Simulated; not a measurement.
Nb$_{2}$N: computed property card

Nb$_{2}$N:
```yaml
crystal:
  lattice:
    - [5.26591, 0.00000, 0.00000]
    - [-2.63296, 4.56042, 0.00000]
    - [0.00000, 0.00000, 4.94550]
  atoms:
    - { symbol: Nb, position: [0.00000, 0.33357, 0.75113] }
    - { symbol: Nb, position: [0.00000, 0.66643, 0.24887] }
    - { symbol: Nb, position: [0.66643, 0.66643, 0.75113] }
    - { symbol: Nb, position: [0.33357, 0.33357, 0.24887] }
    - { symbol: Nb, position: [0.33357, 0.00000, 0.75113] }
    - { symbol: Nb, position: [0.66643, 0.00000, 0.24887] }
    - { symbol: N, position: [0.66667, 0.33333, 0.50000] }
    - { symbol: N, position: [0.33333, 0.66667, 0.50000] }
    - { symbol: N, position: [0.00000, 0.00000, 0.00000] }
```

Space group P-31m (No. 162); conventional cell a = 5.2659 Å, b = 5.2659 Å, c = 4.9455 Å, α = 90.00°, β = 90.00°, γ = 120.00°.

Method: PBEsol in a plane-wave PAW code. The cell and atoms are relaxed at this level. Other levels are named where they apply.

**Cell and energy**

* **Volume per atom**: 13.20 Å³
* **Density**: 8.38 g/cm³
* **Formation energy from the elements (no fitted shifts)**: -1065 meV/atom

**Electronic structure**

- Electronic character = metallic (no gap)
- Density of states at the Fermi level = 0.39 states/eV per atom (mean over ±0.08 eV)
- Gap with spin–orbit coupling = none (metallic)

**Mechanics**

- Bulk modulus (Birch–Murnaghan fit): 275 GPa
- Pressure derivative B′: 4.3
- Elastic constants (relaxed ions, GPa): C11 = 451, C12 = 173, C13 = 196, C14 = 0.0, C33 = 451, C44 = 152
- Mechanical stability: stable (all eigenvalues of C positive)
- Hill bulk and shear moduli: 276 and 138 GPa
- Young's modulus: 356 GPa
- Poisson's ratio: 0.29
- Debye temperature from the elastic constants: 571 K

**Phonons**

Highest zone-centre frequency: 599 cm⁻¹
Zone-centre stability: no imaginary mode at Γ

The first step of the workflow began from a Materials Project structure, measured or hypothetical; the Crystallography Open Database copy checked does not list it. Whether it is the stable phase at ambient conditions was not checked. Symmetry was held in the PBEsol relaxation. The run is not spin-polarised. With an odd number of electrons in the cell and no spin polarisation, the count alone makes it a metal. As this level gives no gap, shear constants depend on the k-mesh and smearing (Fermi–Dirac, 0.1 eV here). As this level gives no gap, phonon frequencies hold no LO–TO term and depend on the k-mesh and smearing (Fermi–Dirac, 0.1 eV here). The references are the lowest solids computed at this level, not always the standard phases (solids in place of the gases). Spin–orbit coupling is left out wherever it is not named.

Potentials: the later of the program's two PAW sets.
